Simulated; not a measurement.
Consider the following.

NaTl2MoF6:
```
CELL_PARAMETERS angstrom
      0.00000     4.30037     4.30037
      4.30037     0.00000     4.30037
      4.30037     4.30037     0.00000
ATOMIC_POSITIONS crystal
  Na 0.50000 0.50000 0.50000
  Tl 0.75000 0.75000 0.75000
  Tl 0.25000 0.25000 0.25000
  Mo 0.00000 0.00000 0.00000
  F  0.76103 0.23897 0.76103
  F  0.23897 0.76103 0.23897
  F  0.76103 0.23897 0.23897
  F  0.23897 0.76103 0.76103
  F  0.76103 0.76103 0.23897
  F  0.23897 0.23897 0.76103
```
The run is spin-polarised.

This is the r²SCAN-relaxed structure.

Task: All from DFT-r²SCAN with PAW potentials, unless another level is named. Estimate the Bader charges.

Result: Na +0.91, Tl +0.89, Mo +2.08, F -0.79 e.

Space group Fm-3m. The workflow started from a Materials Project entry (that database holds measured and hypothetical structures alike); the Crystallography Open Database files this formula in space group No. 225, but the cells were not matched. Whether it is the stable phase at ambient conditions was not checked. The cell was relaxed with r²SCAN under the symmetry of its start; its stability against distortions is not shown here. Magnetic state: ferromagnetic, chosen from 3 collinear starts compared on coarse meshes (ties went to the first, and starts can fall back to one state), not a proven ground state. Other orbital occupations within this spin state were not tried. No Hubbard U is applied. Spin–orbit coupling is left out wherever it is not named.

Potentials: the later of the program's two PAW sets.
